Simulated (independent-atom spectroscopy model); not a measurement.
Calculated: specular X-ray reflectivity by Parratt recursion with Névot-Croce roughness and Henke factors; no beam divergence or background; θ is the grazing angle of incidence, not 2θ. Photon energy 8047.8 eV (λ = 1.5406 Å).

**Question.** A film of Nb lies on Al₂O₃ (density 3.95 g/cm³, roughness 0.71 nm). What thickness, density and surface roughness give this curve?

```
θ (°)  log₁₀ R
  0.1    -0.02
 0.15    -0.02
  0.2    -0.03
 0.25    -0.05
  0.3    -0.08
 0.35    -0.16
  0.4    -0.52
 0.45    -1.49
  0.5    -1.24
 0.55    -1.56
  0.6    -2.33
 0.65    -2.15
  0.7    -2.06
 0.75    -2.38
  0.8    -3.05
 0.85    -2.88
  0.9    -2.71
 0.95    -2.90
    1    -3.47
 1.05    -3.66
  1.1    -3.34
 1.15    -3.37
  1.2    -3.75
 1.25    -4.32
  1.3    -4.05
 1.35    -3.89
  1.4    -4.07
 1.45    -4.59
  1.5    -4.86
 1.55    -4.52
  1.6    -4.49
 1.65    -4.80
  1.7    -5.39
 1.75    -5.30
  1.8    -5.06
 1.85    -5.15
  1.9    -5.57
 1.95    -6.08
    2    -5.79
 2.05    -5.66
```

**Answer.** The curve was made with thickness 18.5 nm, density 7.54 g/cm³ and roughness 0.7 nm. In a fit the fringe spacing fixes the thickness, the fringe contrast, and the critical angle where the film's is the higher one, the density, and the decay at high angle the roughness. Three successive clear minima on this grid, from 1.5° to 1.95°, give λ/(2Δsin θ) ≈ 20 nm without a refraction correction.
